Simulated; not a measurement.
Input and command of a plane-wave DFT calculation:

```yaml
crystal:
  lattice:
    - [6.6003365083, 0.0, 0.0246118346]
    - [0.0, 7.6570275345, 0.0]
    - [0.0104508109, 0.0, 6.61835721]
  atoms:
    - { symbol: Zr, position: [0.5, 0.25, 0.0] }
    - { symbol: Zr, position: [0.5, 0.75, 0.0] }
    - { symbol: Ti, position: [0.0, -0.006274128, 0.0] }
    - { symbol: Ti, position: [0.0, 0.506274128, 0.0] }
    - { symbol: Te, position: [0.8493580546, 0.25, 0.2589191929] }
    - { symbol: Te, position: [0.8393649547, 0.75, 0.2667066725] }
    - { symbol: Te, position: [0.1506419454, 0.25, 0.7410808071] }
    - { symbol: Te, position: [0.1606350453, 0.75, 0.7332933275] }
    - { symbol: Te, position: [0.3192766737, -0.0049364376, 0.2719755031] }
    - { symbol: Te, position: [0.3192766737, 0.5049364376, 0.2719755031] }
    - { symbol: Te, position: [0.6807233263, -0.0049364376, 0.7280244969] }
    - { symbol: Te, position: [0.6807233263, 0.5049364376, 0.7280244969] }
    - { symbol: Li, position: [0.5, 0.25, 0.5] }
basis:
  ecutwfc: 420
kpoints:
  mp_grid: { grid: [6, 4, 6] }
hamiltonian:
  xc: pbe
  dispersion: d3bj
scf:
  occupations: { method: gaussian, width: 0.1 }
output:
  forces: true
  stress: true
  eigenvalues: true
relax:
  adjacent_minimum: "off"
  f_tol: 0.025
  max_steps: 70
  cell: { stress_tol: 0.12 }
```

```bash
dft run input.yaml --threads 2 --pin off --max-ram 5120MiB --backend cpu --events-out ev --progress --plain --runs-dir out
```

Processor: Arm Neoverse V1, 2 threads, on a host shared with other jobs.

**Question.** Estimate time, memory and problem size.

**Answer.** About 6.5 min on 2 threads of Arm Neoverse V1, on a shared host, peak memory 1.8 GiB. It solves 108 bands at 60 k points (the mesh reduced by the symmetry that the task leaves, which can be less than the crystal's) with about 6525 plane waves (on the last cell), in 31 SCF iterations over 4 ionic steps.
